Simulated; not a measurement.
KCr3O8:
```xyz
12
Lattice="4.3077 2.7068 0.0000 -4.3077 2.7068 0.0000 -0.5519 0.0000 7.6061" Properties=species:S:1:pos:R:3 pbc="T T T"
K      0.0000     0.0000     0.0000
Cr    -0.2760     0.0000     3.8030
Cr    -1.5259     2.7068     5.3591
Cr     0.9740     2.7068     2.2469
O     -2.7489     2.7068     4.2586
O      2.1970     2.7068     3.3475
O      1.5383     2.7068     0.7499
O     -2.0902     2.7068     6.8562
O      0.0372     4.0825     2.4542
O     -0.5891     1.3310     5.1519
O     -0.5891     4.0825     5.1519
O      0.0372     1.3310     2.4542
```
The run started spin-polarised and ended ferromagnetic.

Relaxed with PBEsol.

Q: Give the optical modes at the zone centre with their infrared activity from DFPT, PBEsol in a plane-wave PAW code.

A: Transverse frequencies, without the LO–TO term; a row sums one degenerate level. "IR-inactive" marks a computed intensity that rounds to zero, which can include a very weak symmetry-allowed mode.

```
ω (cm⁻¹)  degeneracy  IR ((D/Å)²/amu)     activity
--------  ----------  ---------------  -----------
72                 1             0.64           IR
73                 1             0.79           IR
86                 1             0.00  IR-inactive
113                1             0.00  IR-inactive
122                1             0.00  IR-inactive
132                1             2.20           IR
159                1             0.00  IR-inactive
162                1             0.00  IR-inactive
164                1             0.54           IR
207                1             0.00  IR-inactive
223                1             0.38           IR
271                1             6.24           IR
277                1             0.00  IR-inactive
281                1            13.24           IR
329                1             0.91           IR
361                1             0.59           IR
363                1             0.00  IR-inactive
377                1             0.00  IR-inactive
378                1             2.23           IR
383                1             1.17           IR
390                1             0.00  IR-inactive
423                1             0.00  IR-inactive
442                1             5.32           IR
444                1             0.00  IR-inactive
468                1             4.04           IR
786                1            97.60           IR
802                1            56.43           IR
814                1             0.00  IR-inactive
837                1             0.00  IR-inactive
861                1            17.52           IR
890                1             0.00  IR-inactive
961                1            31.84           IR
1009               1             0.00  IR-inactive
```

Q: How high does the top mode go among those that the LO–TO term moves?

A: 963 cm⁻¹ for q along x, 893 cm⁻¹ for q along y, 1011 cm⁻¹ for q along z.

Space group C2/m. The workflow started from a Materials Project entry (that database holds measured and hypothetical structures alike); the Crystallography Open Database files this formula in space group No. 12, but the cells were not matched. Its standing as an ambient phase is unchecked. Symmetry was held in the PBEsol relaxation; of distortions, only those at the zone centre were tested. Magnetic state: ferromagnetic, chosen from 2 collinear starts compared on coarse meshes (ties went to the first, and starts can fall back to one state), not a proven ground state. No Hubbard U is applied.

Potentials: the earlier of the program's two PAW sets. The files were generated under PBE; for other functionals the program regenerates the frozen cores, and for LDA and PBEsol the local potential too.
